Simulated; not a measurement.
# Which structure for RaSi?

Computed with an electronic-structure code (plane waves, PAW, 600 eV cutoff): r²SCAN, scalar-relativistic, spin polarisation where moments were expected, Gaussian smearing of 0.05 eV.

3 relaxed cells of RaSi are compared, each from another structure type and at zero pressure. Energies are at 0 K and, with meshes that differ between cells, good to about 5 meV/atom.

Which of these relaxed cells lies lowest?
A. Space group Cmcm. Conventional cell: a = 5.197 Å, b = 12.444 Å, c = 4.213 Å, α = 90.00°, β = 90.00°, γ = 90.00°. Around Ra (atom 1) lie 7 Si at 3.51 to 3.78 Å. Si (atom 3) has 2 Si at 2.52 Å as nearest neighbours.
B. Space group Fm-3m. Conventional cell: a = 7.013 Å, b = 7.013 Å, c = 7.013 Å, α = 90.00°, β = 90.00°, γ = 90.00°. Ra (atom 1) is surrounded by 6 Si at 3.51 Å. Around Si (atom 2) lie 6 Ra at 3.51 Å.
C. Space group Pm-3m. Conventional cell: a = 4.138 Å, b = 4.138 Å, c = 4.138 Å, α = 90.00°, β = 90.00°, γ = 90.00°. Ra (atom 1) is surrounded by 8 Si at 3.58 Å. Si (atom 2) has 8 Ra at 3.58 Å as nearest neighbours.

A. It is the CrB-type start (final group Cmcm); the next lies 442 meV/atom higher.

```tsv
start	final group	ΔE (meV/atom)	V (Å³/atom)	gap (eV)	B0 (GPa)	unlike neighbours of Ra	their mean distance (Å)
CrB-type	Cmcm	0	34.06	metal	29	7	3.56
CsCl-type‡	Pm-3m	442	35.43	metal	30	8	3.58
rocksalt	Fm-3m	771	43.11	metal	23	6	3.51
```

Unlike neighbours are counted within 20 % of the shortest unlike distance from the first Ra site.

The lowest is the CrB-type start (final group Cmcm), 442 meV/atom under the CsCl-type start (final group Pm-3m); for scale, kT at 300 K is 26 meV.

The candidates were built on structure types; other structures may lie lower still. ‡ The elastic check found it unstable, so the cell may be held only by its symmetry; for metals the mesh of that check is too coarse to be sure. No mark: no distortion tried lowers the energy by 0.5 meV/atom or more (2 in metals), or none was tried. The heavy elements are treated without spin–orbit coupling. All functionals run on datasets generated with PBE. In RaSi the metal gives fewer electrons than the anions want; such holes in the anion p band tend to pair the anions or to polarise, which a symmetric cell run without spin polarisation may not show, so these metals and their energies are less sure.

All runs used the PAW datasets of the set soft_2.

Wall time of the runs, where recorded: r2SCAN single point (13 runs, 2 to 4 atoms), 4.8 s to 3.6 min each on 2 to 4 threads; r2SCAN fixed-volume relaxation (5 runs, 4 atoms), 2.8 to 5.7 min each on 4 threads. They ran on Arm Neoverse V1 (where recorded). This isn't a like-for-like benchmark. Some hosts were shared with other jobs. The program was a development build.
